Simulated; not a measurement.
P (simple cubic), relaxed with PBE (plane waves, PAW): a = b = c = 2.442 Å, α = β = γ = 90.00°.

```
Quantity              Value
--------------------  -----
B₀ by P(V) fit (GPa)    110
```

**Question.** The same phase is relaxed and computed with PBE+D3(BJ) in the same code. What are the cell and these values now?

**Answer.** a = 2.407 Å, b = 2.407 Å, c = 2.407 Å, α = 90.00°, β = 90.00°, γ = 90.00°.

* **B₀ by P(V) fit (GPa)**: 129

Not the usual ambient phase: P, simple cubic. All cells were relaxed under the symmetry of their starts (and spin orders); stability against distortions was not tested throughout.

Potentials: the later of the program's two PAW sets.

The program is a plane-wave DFT code.
